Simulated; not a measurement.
SiGe:
```xyz
4
Lattice="1.9620 1.1327 6.3989 -1.9620 1.1327 6.3989 0.0000 -2.2655 6.3989" Properties=species:S:1:pos:R:3 pbc="T T T"
Si     0.0000     0.0000    18.0221
Si     0.0000     0.0000     1.1746
Ge     0.0000     0.0000     8.3694
Ge     0.0000     0.0000    10.8272
```

Relaxed with r²SCAN. Special points in fractions of this cell's reciprocal vectors: Γ (0.000, 0.000, 0.000); T (0.500, 0.500, 0.500); H2 (0.812, 0.188, 0.500); H0 (0.500, -0.188, 0.188); L (0.500, 0.000, 0.000); S0 (0.344, -0.344, 0.000); S2 (0.656, 0.000, 0.344); F (0.500, 0.000, 0.500).

Task: List the band energies nearest the valence-band maximum at these points for r²SCAN with spin–orbit coupling (plane waves, PAW).

Result: In eV from the valence-band maximum; about four levels below and three above (degenerate sets whole), none deeper than 8.9 eV; points with the same levels are listed once.

```json
[
 {"k": "Γ", "below": "-0.02 -0.02 0.00 0.00", "above": "1.18 1.18 2.11 2.11"},
 {"k": "T", "below": "-0.89 -0.89 -0.86 -0.86", "above": "1.61 1.61 1.66 1.66"},
 {"k": "H2", "below": "-2.68 -2.68 -2.50 -2.50", "above": "1.72 1.72 2.36 2.36"},
 {"k": "L", "below": "-2.53 -2.53 -2.45 -2.45", "above": "1.67 1.67 1.73 1.73"},
 {"k": "S0", "below": "-2.85 -2.85 -2.45 -2.45", "above": "1.58 1.58 3.57 3.57"},
 {"k": "F", "below": "-1.48 -1.48 -1.37 -1.37", "above": "0.59 0.59 0.94 0.94"}
]
```

Space group R-3m. The start of the workflow was typed in or built on a structure type; neither database checked (COD, Materials Project) lists it. Its standing as an ambient phase is unchecked. The r²SCAN relaxation kept the symmetry of its start; its stability against distortions is not shown here.

Potentials: the earlier of the program's two PAW sets. The files were generated under PBE; for other functionals the program regenerates the frozen cores, and for LDA and PBEsol the local potential too.
